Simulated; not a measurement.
Task: Each is relaxed and computed with DFT-r²SCAN with PAW potentials. Which is the only metal?
A. RbLuO2, R-3m (Rb on 3a, Lu on 3b, O on 6c)
B. LuH2, fluorite
C. Lu2CCl2, R-3m (Lu on 6c, C on 3b, Cl on 6c)
D. LiH, rock salt

Result: B, LuH2, fluorite. LuH2: metal; Lu2CCl2: gap 1.22 eV (indirect); LiH: gap 3.63 eV (direct); RbLuO2: gap 3.79 eV (indirect). Standing as an ambient phase not checked: LuH2, fluorite; Lu2CCl2, R-3m (Lu on 6c, C on 3b, Cl on 6c); RbLuO2, R-3m (Rb on 3a, Lu on 3b, O on 6c). Weakly bound layers, chains or molecules computed without a dispersion correction, so cells and soft constants are ill determined: Lu2CCl2, R-3m (Lu on 6c, C on 3b, Cl on 6c). All cells were relaxed under the symmetry of their starts (and spin orders); stability against distortions was not tested throughout. Spin–orbit coupling is left out wherever it is not named.

Potentials: the later of the program's two PAW sets.
